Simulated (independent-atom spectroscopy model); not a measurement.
Ce₆Mg₂₃C: electron backscattering and penetration

Material: Ce₆Mg₂₃C, density 3.138 g/cm³ (from a DFT-relaxed cell). Monte Carlo simulation with 6000 electron tracks, free-atom Dirac elastic cross sections and the Joy-Luo stopping power; no straggling, secondaries or channelling.

Beam tilt 45° from the normal.

```
beam (keV)  backscatter coefficient  mean exit energy / beam energy  depth holding 99 % of tracks (nm)  median deposition depth (nm)  radius holding 90 % of exits (nm)
         5                     0.41                            0.72                                290                            81                                180
        10                     0.41                            0.73                                880                           250                                540
        20                     0.43                            0.74                               2800                           780                               1700
```

Run: 1.3 s of CPU time on 1 thread of Intel(R) Xeon(R) Processor @ 2.60GHz (shared host), peak memory 0.87 GiB.
